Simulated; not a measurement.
A: NiSi (MnP type, space group Pnma), a = 5.119 Å, b = 3.342 Å, c = 5.563 Å, α = β = γ = 90.00°
B: CdGeAs2 (chalcopyrite), a = b = 5.981 Å, c = 11.298 Å, α = β = γ = 90.00°
C: Zn (hcp, Mg type), a = b = 2.6468 Å, c = 4.6794 Å, α = β = 90.00°, γ = 120.00°

Scan: energy against volume (even scaling of the relaxed cell, symmetry kept). All come from one method, each on a k mesh of its own. All were relaxed with their symmetry unable to fall. NiSi is run without spin polarisation. Relaxed CdGeAs2 has the space group of a phase filed in the COD or a table of measured cells, and wasn't matched to it further.

Problem. Rank these by bulk modulus at fixed cell shape (fitted) (lowest first), as r2SCAN (plane waves to 500 eV, PAW, scalar-relativistic) gives it.

Solution. B (61.3 GPa), C (93.0 GPa), A (181 GPa)

(A scan under strain: stresses follow from slopes of the energy per volume, elastic moduli from its curvatures.)
